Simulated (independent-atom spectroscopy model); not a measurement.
# Cr₂GeC: microprobe k-ratios

Material: Cr₂GeC, density 6.657 g/cm³ (from a DFT-relaxed cell). k-ratios are calculated against notional pure-element standards by Monte Carlo with 8000 tracks; absorption is included, secondary fluorescence is not, and H to Be give no line. Absorption of lines under 1 keV comes from tables that are poor there, so their k-ratios are uncertain by tens of per cent; lines near an edge of the matrix are ill-defined too.

Input settings:

```yaml
task: "epma"
elements: ["Cr", "Ge", "C"]
counts: [2, 1, 1]
density: 6.657   # g/cm^3
beam_energy: 20.0   # keV
take_off_angle: 52.5   # deg
```

Beam 20 keV at normal incidence, take-off angle 52.5°.

```csv
line,mass share (%),k-ratio,k / mass fraction,escaping fraction,mean depth (nm)
Cr Kα,55.1,0.550,1.00,0.96,370
Ge Lα,38.5,0.214,0.56,0.38,450
C Kα,6.4,0.0174,0.27,0.07,480
```

Run: 1.0 s of CPU time on 1 thread of Intel(R) Xeon(R) Processor @ 2.60GHz (shared host), peak memory 0.87 GiB. The time includes the standards where they had not yet been cached.
